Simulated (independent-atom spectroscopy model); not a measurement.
Calculated: angle-resolved photoelectron peak ratio of a uniform film on a substrate, with effective attenuation lengths from TPP-2M inelastic mean free paths (nominal band gaps) corrected for elastic scattering by the single-scattering albedo, Dirac-Hartree-Slater cross sections, magic-angle geometry in the dipole approximation. Angles are from the surface normal. Film In₂O₃ (6.64 g/cm³) on SrTiO₃ (5.12 g/cm³), photon energy 1486.7 eV, peaks In 3d5/2 (film) and Ti 2p3/2 (substrate).

Attenuation lengths: 1.58 nm for the film peak in the film, 1.57 nm for the substrate peak in the film and 1.69 nm in the substrate.

Task: The model is R = R∞·[1 − exp(−d/(L_f cos θ))]/exp(−d/(L_s cos θ)), with L_f and L_s the lengths of the film and substrate peaks in the film, and R∞ = 4.109 the ratio of the two bulk signals. How thick is the film?

| emission angle (°) | film/substrate ratio |
| --- | --- |
| 0 | 4.17 |
| 10 | 4.26 |
| 20 | 4.55 |
| 30 | 5.11 |
| 40 | 6.14 |
| 45 | 6.96 |
| 50 | 8.12 |
| 55 | 9.84 |

Result: d = 1.1 nm. At normal emission 1 − exp(−d/L_f) = 0.502 and exp(−d/L_s) = 0.495, which gives R ≈ 4.17.
